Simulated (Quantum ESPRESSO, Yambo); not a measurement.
## G0W0 results for SnF4 monolayer

```
SnF4
1.0
    4.11907     0.00000     0.00000
    0.00000     4.11907     0.00000
    0.00000     0.00000    16.80000
F Sn
4 1
Direct
  0.00000   0.00000   0.11175
  0.50000   0.00000   0.00000
  0.00000   0.50000   0.00000
  0.00000   0.00000   0.88825
  0.00000   0.00000   0.00000
```

The layer was cut from Materials Project entry mp-2706 and relaxed with PBEsol in a cell 16.8 Å high, with the Coulomb interaction truncated along z.

Starting point: PBE (stringent potentials; pw.x of Quantum ESPRESSO, ONCV potentials, no spin-orbit coupling). G0W0 in Yambo: 4×4×1 Γ-centred k mesh, bands 5 to 189 and a 8 Ry block in the screening, 189 bands in G with the Bruneval-Gonze terminator, plasmon pole fitted at 27.2 eV, slab-truncated Coulomb interaction, stochastic integration of W near q = 0.

```
Property                                         Result
----------------------------------------------  -------
PBE gap along the band path                     4.18 eV
PBE gap between the mesh's edge points (M → Γ)  4.18 eV
G0W0 gap between the same points                9.34 eV
PBE smallest direct gap on the mesh (at Γ)      4.36 eV
G0W0 direct gap at that point                   9.58 eV
```

| k point | band | E PBE (eV) | E QP (eV) | shift (eV) | Z |
|---|---|---|---|---|---|
| Γ | VB | -0.18 | -2.89 | -2.71 | 0.81 |
| Γ | CB | 4.18 | 6.69 | 2.51 | 0.87 |
| X | VB | -0.01 | -2.68 | -2.66 | 0.81 |
| X | CB | 6.06 | 9.06 | 3.00 | 0.87 |
| M | VB | 0.00 | -2.65 | -2.65 | 0.81 |
| M | CB | 7.82 | 11.26 | 3.44 | 0.86 |

Energies count from the PBE valence-band maximum.

Nearest settings tried, and what they do to the gap: 107 bands in G: +27 meV; 107 bands in W, 107 bands in G: +175 meV; 5 Ry block (355 vectors against 761): +99 meV. Not varied: mesh, cell height. So the settings aren't converged at that level.

Spin-orbit splittings are left out.

This is a model layer cut from the bulk structure; whether it is stable on its own was not checked.
